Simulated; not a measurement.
A generator proposed this cell of FeNiB.

```
Fe Ni B
1.0
    -1.94160    2.07779    2.08656
     1.94160   -2.07779    2.08656
     1.94160    2.07779   -2.08656
Fe Ni B
1 1 1
Direct
  0.00000 0.50000 0.50000
  0.50000 0.50000 0.00000
  0.00000 0.00000 0.00000
```

Theory: DFT PBE, scalar-relativistic, plane waves, PAW. Cutoff 420 eV; k points 6×6×6 on the computed 3-atom cell (Γ-centred); Gaussian smearing, width 0.10 eV; collinear spin from starting moments 4.0 2.0 0.0 μB.

Formation energies are uncorrected and refer to the elements' standard structures at the same level.

Q: Estimate its pressure, forces and energy as it stands.

A: The pressure is 11.5 GPa (the mean over three directions, positive in compression), the largest force is 0.00 eV/Å (symmetry fixes the atoms), and the energy is +0.90 eV/atom against the elements. The shortest distance is 1.94 Å.

Q: How much does it gain on relaxing, and where does it end?

A: Relaxing gains about 0.29 eV/atom (the start's value is from the coarse mesh, so the gain is rough) in 13 ionic steps and ends at +0.61 eV/atom on the finer mesh. The symmetry stays Immm (No. 71). The volume per atom grows by 4.7 %, from 11.2 to 11.8 Å³. The shortest distance goes from 1.94 Å (Fe–B) to 1.90 Å (Ni–B). Conventional cell: a = 3.802 Å, b = 3.948 Å, c = 4.699 Å. Around Fe lie 2 B at 1.97 Å, 2 Ni at 2.35 Å and 4 Ni at 2.74 Å; Ni is surrounded by 2 B at 1.90 Å, 2 Fe at 2.35 Å and 4 Fe at 2.74 Å; around B lie 2 Ni at 1.90 Å and 2 Fe at 1.97 Å.

The last run used collinear spin, a 16×16×16 mesh for its 3-atom cell and Gaussian smearing of 0.10 eV. The magnetic state reached may not be the lowest. The relaxation can't lower the symmetry of the start. Symmetry constrained the relaxation, so the result can be a saddle point.

Wall-clock times with 3 atoms in the input, where recorded: PBE single point, 1.9 s; PBE cell relaxation (2 runs), 10 to 53 s each. They ran on 4 threads of Intel Xeon Platinum 8488C (Sapphire Rapids). Launch command: `dft run input.yaml --threads 4 --pin off --max-ram 8192MiB --backend cpu --events-out ev --progress --plain --runs-dir out`. Each time covers all that its run computed. The hosts were shared, and the program was a development build.
